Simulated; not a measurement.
A starting guess for GeMo:

```xyz
6
Lattice="5.5127 0.0000 0.0000 -2.7563 4.7741 0.0000 0.0000 0.0000 4.4483" Properties=species:S:1:pos:R:3 pbc="T T T"
Mo     2.7563     0.0000     0.0000
Mo     1.3782     2.3871     0.0000
Mo    -1.3782     2.3871     0.0000
Ge     0.0000     0.0000     0.0000
Ge     0.0000     3.1828     2.2241
Ge     2.7563     1.5914     2.2241
```

### Question
What pressure does DFT-PBE with PAW potentials find here?

### Answer
-8.6 GPa.

### Question
Cell and atoms are relaxed under the start's symmetry. What changes?

### Answer
The volume shrinks by 6.1 % and the energy changes by -34 meV/atom; space group P6/mmm. Structure at the end of this first relaxation, on a coarse k-mesh:
```xyz
6
Lattice="5.4129 0.0000 0.0000 -2.7064 4.6877 0.0000 0.0000 0.0000 4.3322" Properties=species:S:1:pos:R:3 pbc="T T T"
Mo     2.7064     0.0000     0.0000
Mo     1.3532     2.3438     0.0000
Mo    -1.3532     2.3438     0.0000
Ge     0.0000     0.0000     0.0000
Ge     0.0000     3.1251     2.1661
Ge     2.7064     1.5626     2.1661
```

A made-up cell: these elements were put on the sites of a structure type; neither database checked (COD, Materials Project) lists it. Its standing as an ambient phase is unchecked. The PBE relaxation kept the symmetry of its start; its stability against distortions is not shown here. No spin polarisation was allowed.

Potentials: the later of the program's two PAW sets.
